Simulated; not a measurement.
Unnamed-code input:

Unnamed-code input:
```yaml
crystal:
  lattice:
    - [2.5951756934, 0.0, 0.0]
    - [-1.2975878467, 2.2474880777, 0.0]
    - [0.0, 0.0, 5.7988540897]
  atoms:
    - { symbol: B, position: [0.5, 0.0, 0.5] }
    - { symbol: B, position: [0.0, 0.5, 0.1666666667] }
    - { symbol: B, position: [0.5, 0.5, 0.8333333333] }
    - { symbol: N, position: [0.5, 0.0, 0.0] }
    - { symbol: N, position: [0.0, 0.5, 0.6666666667] }
    - { symbol: N, position: [0.5, 0.5, 0.3333333333] }
kpoints:
  mp_grid: { grid: [12, 12, 5] }
basis: { xc_grid: 2 }
hamiltonian:
  xc: pbe
  dispersion: d3bj
  pseudopotentials: { kind: paw }
scf:
  occupations: { method: gaussian, width: 0.01 }
relax:
  f_tol: 0.01
  max_steps: 60
  cell: { stress_tol: 0.03 }
output: { eigenvalues: true }
```

Output (shortened):

```
Relaxation: its limit of steps is 60 (relax.max_steps)
Pseudopotentials: kind: paw
Pseudopotential: B, paw, valence charge 3
Pseudopotential: N, paw, valence charge 5
Functional definition: PBE
Crystal: 6 atoms, lattice volume = 33.823 Å³
Basis set: ecut = 420 eV, 661 PW (Γ), exchange–correlation on 36×36×80 points (8 copies of the dense FFT grid, shifted against one another)
Bands: 18, of which v1, the nominal top of the filled ones, is band 12 counted from 1 (11 counted from 0)
Symmetry: 12 space group operations
Space group: P6222 (ITA 180), of the structure as read, at distance tolerance 3.2e-5 Å
k-points: 57 of 720 (time reversal used)
Initial wavefunctions: pseudopotential atomic-orbital guess
Eigensolver: davidson
Functional: x = pbe(κ = 0.804, μ = 0.2195149727645171), c = pbe(β = 0.06672455060314922)
SCF iter   1: F=—  HF=-1622.524581 eV  |F-HF|=—  |Δ(HF+E_count)|=         —  Δρ=1.19e-2  dr2=2.34e-2  ethr=1.77e-3  ⟨swp⟩=6.5  Hψ=5450  notcnv=0
all-band conjugate gradients solve this SCF's bands
preconditioner: auto → none
SCF iter   2: F=—  HF=-1622.521241 eV  |F-HF|=—  |Δ(HF+E_count)|=   3.34e-3  Δρ=4.76e-3  dr2=2.39e-3  ethr=9.76e-5  ⟨swp⟩=2.0  Hψ=1733  notcnv=0  defer=91
SCF iter   3: F=—  HF=-1622.521540 eV  |F-HF|=—  |Δ(HF+E_count)|=   2.99e-4  Δρ=1.00e-3  dr2=9.29e-5  ethr=9.98e-6  ⟨swp⟩=3.0  Hψ=1841  notcnv=0  defer=91
SCF iter   4: F=—  HF=-1622.521591 eV  |F-HF|=—  |Δ(HF+E_count)|=   5.11e-5  Δρ=9.04e-5  dr2=1.00e-6  ethr=3.87e-7  ⟨swp⟩=2.1  Hψ=1623  notcnv=0  defer=91
iter 5 did not close the SCF: its close was put off for the readings that it lacked (scf_convergence_deferred on its scf_iter line)
SCF iter   5: F=-1622.521591 eV  HF=-1622.521591 eV  |F-HF|=4.23e-9  |Δ(HF+E_count)|=   6.32e-7  Δρ=7.28e-6  dr2=5.36e-9  ethr=4.18e-9  ⟨swp⟩=2.2  Hψ=1533  notcnv=0  defer=91
SCF iter   6: F=-1622.521591 eV  HF=-1622.521591 eV  |F-HF|=1.36e-12  |Δ(HF+E_count)|=   5.78e-9  Δρ=2.95e-7  dr2=1.42e-11  ethr=2.23e-11  ⟨swp⟩=5.0  Hψ=3926  notcnv=0
SCF 1 converged in 6 iterations: F = -1622.521591 eV  dr2 = 1.42e-11
relax step   1: F+E_penalty+E_count = -1622.52159134 eV  Δ(F+E_penalty+E_count) = +0.000e0 eV  max|allowed force component| = 1.604e-16 eV/Å  Δτ_max = 0.0000 Å  P = +0.002 GPa  Ω = 33.823 Å³  (6 SCF iters, dr2 threshold 1.00e-7 eV, accepted)
Crystal: 6 atoms, lattice volume = 33.823 Å³
Initial density: handed on by an earlier stage of this run
Initial wavefunctions: pseudopotential atomic-orbital guess (no wavefunctions were taken with the density)
iter 1 solved again at ethr=1.79e-8 eV; its pass at ethr=3.10e-3 eV (dr2=4.30e-6 eV) is discarded
SCF iter   1: F=—  HF=-1622.521592 eV  |F-HF|=—  |Δ(HF+E_count)|=         —  Δρ=5.01e-7  dr2=4.95e-11  ethr=1.79e-8  ⟨swp⟩=3.6  Hψ=8599  notcnv=0
preconditioner: auto → none
SCF iter   2: F=—  HF=-1622.521591 eV  |F-HF|=—  |Δ(HF+E_count)|=   5.99e-7  Δρ=3.41e-7  dr2=1.81e-11  ethr=1.00e-12  ⟨swp⟩=3.1  Hψ=2143  notcnv=0
iter 3 did not close the SCF: its close was put off for the readings that it lacked (scf_convergence_deferred on its scf_iter line)
SCF iter   3: F=-1622.521591 eV  HF=-1622.521591 eV  |F-HF|=4.55e-13  |Δ(HF+E_count)|=  2.73e-12  Δρ=2.05e-7  dr2=5.56e-12  ethr=1.00e-12  ⟨swp⟩=1.0  Hψ=1026  notcnv=0
iter 4 did not close the SCF: its close was put off for the readings that it lacked (scf_convergence_deferred on its scf_iter line)
SCF iter   4: F=-1622.521591 eV  HF=-1622.521591 eV  |F-HF|=2.05e-12  |Δ(HF+E_count)|=  1.82e-12  Δρ=1.49e-7  dr2=3.84e-12  ethr=1.00e-12  ⟨swp⟩=1.0  Hψ=1026  notcnv=0
iter 5 did not close the SCF: its close was put off for the readings that it lacked (scf_convergence_deferred on its scf_iter line)
SCF iter   5: F=-1622.521591 eV  HF=-1622.521591 eV  |F-HF|=4.55e-13  |Δ(HF+E_count)|=  6.82e-13  Δρ=7.44e-8  dr2=9.08e-13  ethr=1.00e-12  ⟨swp⟩=1.0  Hψ=1026  notcnv=0
iter 6 did not close the SCF: its close was put off for the readings that it lacked (scf_convergence_deferred on its scf_iter line)
SCF iter   6: F=-1622.521591 eV  HF=-1622.521591 eV  |F-HF|=2.27e-13  |Δ(HF+E_count)|=  4.55e-13  Δρ=2.32e-8  dr2=9.90e-14  ethr=1.00e-12  ⟨swp⟩=1.0  Hψ=1026  notcnv=0
SCF iter   7: F=-1622.521591 eV  HF=-1622.521591 eV  |F-HF|=2.27e-13  |Δ(HF+E_count)|=  2.27e-13  Δρ=9.98e-9  dr2=1.73e-14  ethr=1.00e-12  ⟨swp⟩=2.9  Hψ=3122  notcnv=0
SCF 2 converged in 7 iterations: F = -1622.521591 eV  dr2 = 1.73e-14
relax step   2: F+E_penalty+E_count = -1622.52159134 eV  Δ(F+E_penalty+E_count) = -4.547e-12 eV  max|allowed force component| = 8.674e-17 eV/Å  Δτ_max = 0.0000 Å  P = +0.002 GPa  Ω = 33.823 Å³  stress off target by 6.98e-3 GPa  SCF on the basis re-selected at this cell (its energy is not comparable with the rows above)  (7 SCF iters)
basis re-selected at this cell: Δ(F+E_penalty+E_count) = -4.547e-12 eV, ΔP =  0.000 GPa vs the last step
the relaxation is at rest under the 12 symmetry operations that the run kept from its start: a minimum is not shown …
SCF converged after 7 iterations
Stability not checked (too_few_readings)
Free energy (F): -1622.521591 eV
Harris-Foulkes:  -1622.521591 eV  (|F-HF|=2.27e-13)
Internal energy: -1622.521591 eV  (E = F + TS)
E sigma→0 (E₀):  -1622.521591 eV
Fermi energy:    14.630351 eV
--- Per-component energies (eV) ---
  E_band       = 107.802724
  E_kinetic    = 551.335216
  E_local      = -449.755375  (includes V_loc(G=0)·N_el)
  E_nonlocal   = 170.343238
  E_hartree    = 124.820870
  E_xc         = -279.462525
  E_vxc        = -347.749546  (∫ρ·V_xc dr)
  E_paw        = -618.124174  (= ΣΔE_a)
  E_vpaw       = -66.012853  (= ΣTr[D̂ρ^β])
  E_aug_tail   = 0.000301  (compensation charges beyond the density's cutoff)
  E_ewald      = -1120.367925
  E_disp       = -1.311218  (pairwise vdW)
  E_smearing   =  0.000000  (= −TS)
  E_closure    = 0.000000  (closes the sum)
  Σ components = -1622.521591   (vs F -1622.521591, Δ=0.00e0)
  [band-id]    e_kinetic+e_local+e_nonlocal+2·e_hartree+e_vxc+e_vpaw+e_augmentation_tail = 107.802722   (vs E_band 107.802724, Δ=-2.60e-6)
--- Forces (eV/Å), atoms counted from 1 ---
  atom   1  B      0.00000000     0.00000000     0.00000000
  atom   2  B      0.00000000     0.00000000     0.00000000
  atom   3  B      0.00000000     0.00000000     0.00000000
  atom   4  N      0.00000000     0.00000000     0.00000000
  atom   5  N      0.00000000     0.00000000     0.00000000
  atom   6  N      0.00000000     0.00000000     0.00000000
  max |Σ_I F_I| component: 2.22e-16 eV/Å
--- Stress (GPa, compression-positive) ---
       -0.000678       0.000000       0.000000
        0.000000      -0.000678       0.000000
        0.000000       0.000000       0.006977
  P = ⅓ Tr σ = 0.0019 GPa (0.019 kbar)
  The stress holds the Pulay correction. Without it, at fixed plane waves, as pw.x and ABINIT print it: P = -1.1057 GPa
  The stress includes an estimate of the error left by incomplete SCF convergence (largest component 0.0000 GPa).
--- Band table (eV; the first three rows and the last of 57) ---
  k-point 0: bands = ["-8.5442", "-5.3656", "-5.3656", "5.4116", "5.4116", "7.9901", "10.7032", "10.7032", "11.7476", "11.7476", "12.0675", "12.7719", "19.5617", "19.5617", "20.6406", "20.6406", "21.0462", "24.6214"]
  k-point 1: bands = ["-8.4109", "-6.4626", "-4.1698", "3.4896", "7.4893", "8.1168", "9.8567", "11.4635", "11.7633", "11.7773", "12.0307", "12.3462", "19.0252", "20.1389", "20.2955", "21.1655", "21.6235", "23.1734"]
  k-point 2: bands = ["-8.0129", "-7.3578", "-3.2011", "2.1376", "8.4901", "9.0868", "9.4843", "11.1782", "11.8088", "11.8343", "11.9271", "11.9376", "18.7499", "20.1865", "21.0086", "21.3014", "21.8761", "22.9010"]
  k-point 56: bands = ["-3.5091", "-2.5322", "-2.0372", "2.1408", "3.2140", "3.8660", "5.0157", "5.0933", "7.4716", "7.6072", "8.5189", "10.4085", "19.1033", "20.8348", "21.4083", "21.6954", "22.2220", "23.4196"]
  band table: 18 of 18 bands, residual norms ≤ 1.0e-3 eV
--- Relaxed structure (1 steps of the walk, 1 accepted, 1 SCFs on fresh bases) ---
  F+E_penalty+E_count = -1622.52159134 eV   max|allowed force component| = 8.674e-17 eV/Å   (the final SCF, on the basis selected at the relaxed cell)
to start a new deck from the relaxed geometry:
  cell:  # Å, volume = 33.8225 Å³
    - [2.5951756933605696, 0.0, 0.0]
    - [-1.2975878466802848, 2.2474880777341477, 0.0]
    - [0.0, 0.0, 5.7988540897]
  atoms:
    - { symbol: B, position: [0.5000000000000001, 0.0, 0.5000000000000001] }
    - { symbol: B, position: [-5.551115123125783e-17, 0.5, 0.16666666666666669] }
    - { symbol: B, position: [0.5, 0.5, 0.8333333333333334] }
    - { symbol: N, position: [0.5000000000000001, 0.0, 0.0] }
    - { symbol: N, position: [-5.551115123125783e-17, 0.5, 0.6666666666666667] }
    - { symbol: N, position: [0.5, 0.5, 0.33333333333333337] }
```

Cost: about 7 core-seconds (a rough figure) on shared cores.

Space group P6_222. The start of the workflow was typed in or built on a structure type; neither database checked (COD, Materials Project) lists it. It is not the phase usual at ambient conditions (space group No. 186, 194, 216). Symmetry was held in the PBE+D3(BJ) relaxation; its stability against distortions is not shown here.

Potentials: the later of the program's two PAW sets.

The unnamed code is a plane-wave DFT program.
